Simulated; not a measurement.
A comparison from first-principles data. A memory or back-end transistor wants light electrons for drive current and a wide gap for a vanishing off-current.

The reference row is SnO2. Temperature 350 K, k_BT = 0.03016 eV; N_c and N_v are scaled from 300 K as T^1.5.

Computed with a plane-wave PAW program. gap: HSE06, on its own or a semilocal cell; electron mass: PBEsol, conductivity mass at 300 K from full bands, harmonic mean over directions; N_c, N_v: PBEsol, full bands at 300 K; conduction minimum: r²SCAN, band path. Cells of the HSE06 gaps: its own cell for KZnF3, CdF2; the r²SCAN cell for SnO2, SnF3 (Fm-3m, cF32), ZnSnP2. Band-transport values of all rows: cell and atoms relaxed with PBEsol.

Runs started from generated or typed cells of the structure named: SnO2 (for some of its values); ZnSnP2 (for some of its values). Not checked to be the ambient phase: SnF3 (Fm-3m, cF32). Spin–orbit coupling is left out unless named; it moves the gap of CdF2, SnO2, SnF3 (Fm-3m, cF32), ZnSnP2 by under 0.05 eV.

```tsv
crystal	E_g (eV)	electron mass (mₑ)	N_c (cm⁻³)	N_v (cm⁻³)	conduction minimum
KZnF3 (cubic perovskite)	6.28	0.45	7.9e18	5.8e20	Γ
CdF2 (fluorite)	5.14	0.38	6.1e18	9.5e20	Γ
SnO2 (rutile), reference	2.84	0.19	1.9e18	4.7e19	Γ
SnF3 (Fm-3m, cF32)	4.13	0.49	3.8e19	5.5e20	L ×4
ZnSnP2 (chalcopyrite)	1.68	0.081	5.0e17	3.3e19	Γ
```

Definitions used: v = √(2k_BT/πm) = 3.346×10⁷ cm/s × √(k_BT/m), k_BT in eV and m in mₑ; log₁₀ n_i = ½ log₁₀(N_c N_v) + 1.5 log₁₀(T/300) − E_g/(2k_BT ln 10); relative velocity = v/v_ref.

Problem. Work out injection velocity, log n_i and relative velocity for KZnF3.

Solution. 
- v = 3.346 × √(0.03016/0.45) = 0.866 × 10⁷ cm/s
- log n_i: ½ log₁₀(7.9e18 × 5.8e20) + 1.5 log₁₀(350/300) − 6.28/(2 × 0.03016 × 2.3026) = −25.3
- relative velocity: 0.866/1.333 = 0.65

Problem. Which order results for relative velocity (highest first)?

Solution. The same steps for every row:

```
crystal                   injection velocity (10⁷ cm/s)  log₁₀ n_i (cm⁻³)  velocity (relative)
------------------------  -----------------------------  ----------------  -------------------
KZnF3 (cubic perovskite)                          0.866             −25.3                 0.65
CdF2 (fluorite)                                   0.943             −17.0                 0.71
SnO2 (rutile), reference                          1.333              −1.4                 1.00
SnF3 (Fm-3m, cF32)                                0.830              −9.5                 0.62
ZnSnP2 (chalcopyrite)                             2.042               6.6                 1.53
```

Ranking by relative velocity, highest first: ZnSnP2 (1.53 ± 0.19), SnO2 (1.00 ± 0.13), CdF2 (0.71 ± 0.088) ≈ KZnF3 (0.65 ± 0.081) ≈ SnF3 (Fm-3m, cF32) (0.62 ± 0.078). The ± follows from allowances picked for this note (electron mass 25 %), carried to first order and added in quadrature, each row's own inputs moving alone; ≈ joins neighbours closer than their two ± added in quadrature. 1 of the 4 others clearly beat the reference on this figure.

Where spin–orbit coupling would split a band off the valence top, as in tetrahedral arsenides, selenides and heavier, N_v without it runs high. Real off-currents are set by defects, contacts and tunnelling long before the intrinsic limit. HSE06 gaps come from coarse meshes and special points. Where several phases of a formula are at hand, those over 0.1 eV/atom above the lowest were not drawn (by r²SCAN where it compared them, else by the largest value; a layered or molecular lowest phase counts only with a dispersion term); other phases could lie lower still. Crystals of Pb, Bi, Tl or Hg, those whose gap spin–orbit coupling moves by over 0.3 eV, and those of Te, I or Sb with no such test at hand were not drawn. The rows are a sample and no shortlist: familiar crystals first, some related and some not, whatever their agreement with measurement; tables with many equal figures were not kept. Limits of the draw: gap of 0.5 to 6.5 eV, mass under 1.5 mₑ; for masses, a gap over 0.5 eV at their level and directions within a factor of 2; no unfamiliar magnets, and cubic perovskites only if shown or known to be stable. As a rule kept out of such tables: 4f compounds, open-shell compounds run without a Hubbard term, cells found unstable in the tests at hand, cells close to a higher symmetry, and runs set to a pressure or over 12 % in volume from the crystal's fullest run.
